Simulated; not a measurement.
Problem. Each is relaxed and computed with an electronic-structure code at the r²SCAN level (PAW). Which is the only metal?
(A) Ta3N5, Cmcm (Pearson symbol oS32)
(B) BaTiB2O6, R-3 (Ba on 3a, Ti on 3b, B on 6c, O on 18f)
(C) Na2CrO4, Cmcm (Pearson symbol oS28)
(D) TiSi2, Cmcm (Si on 4c, Si on 4c, Ti on 4c)

Solution. D, TiSi2, Cmcm (Si on 4c, Si on 4c, Ti on 4c). TiSi2: metal; Na2CrO4: gap 3.12 eV (direct); Ta3N5: gap 1.59 eV (indirect); BaTiB2O6: gap 2.91 eV. TiSi2 is here in its metastable C49 form; the stable phase is C54 (Fddd), also a metal. Standing as an ambient phase not checked: Na2CrO4, Cmcm (Pearson symbol oS28); Ta3N5, Cmcm (Pearson symbol oS32); BaTiB2O6, R-3 (Ba on 3a, Ti on 3b, B on 6c, O on 18f). All cells were relaxed under the symmetry of their starts (and spin orders); stability against distortions was not tested throughout. Rows with no word on spin ran without spin polarisation. Spin–orbit coupling is left out wherever it is not named.

Potentials: the later of the program's two PAW sets.
